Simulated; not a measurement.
Relaxed-ion elastic tensor of In2O3 (corundum, R-3c) in GPa (Voigt order), plane-wave PAW PBEsol; density 7.23 g/cm³, 12.75 Å³ per atom.

```csv
,1,2,3,4,5,6
1,282,150,113,7.5,0.0,0.0
2,150,282,113,-7.5,0.0,0.0
3,113,113,209,0.0,0.0,0.0
4,7.5,-7.5,0.0,60.5,0.0,0.0
5,0.0,0.0,0.0,0.0,60.5,7.5
6,0.0,0.0,0.0,0.0,7.5,65.7
```

Is the crystal mechanically stable?

Yes: the smallest eigenvalue of C is 55.2 GPa.

Work out the Voigt, Reuss and Hill averages.

K_V = 170, K_R = 163, K_H = 166; G_V = 63.7, G_R = 62.4, G_H = 63.1 GPa.

Give Young's modulus, Poisson's ratio, Pugh's ratio and the universal anisotropy index.

E = 9KG/(3K + G) = 168 GPa; ν = 0.33; K/G = 2.63 (ductile by the Pugh limit of 1.75); A_U = 5G_V/G_R + K_V/K_R − 6 = 0.15.

Estimate the sound speeds and the Debye temperature.

v_l = √((K + 4G/3)/ρ) = 5880 m/s, v_t = √(G/ρ) = 2950 m/s, mean 3310 m/s; Θ = (h/k)(3n/4πV)^(1/3) v_m = 422 K.

Solve the Christoffel equation for the three sound speeds along x, y, z.

Eigenvalues of C_ijkl n_j n_l equal ρv². In km/s, slowest first: x 2.76, 3.13, 6.24; y 2.89, 3.01, 6.25; z 2.89, 2.89, 5.38.

How much does each axis shrink under pressure?

Linear compressibilities β_i = Σ_j S_ij (j = 1 to 3): x 1.5, y 1.5, z 3.2 per TPa.

The first step of the workflow began from a Materials Project structure, measured or hypothetical; the Crystallography Open Database files this formula in space group No. 167, but the cells were not matched. It is not the phase usual at ambient conditions (space group No. 206). The PBEsol relaxation kept the symmetry of its start; its stability against distortions is not shown here.

Potentials: the later of the program's two PAW sets.
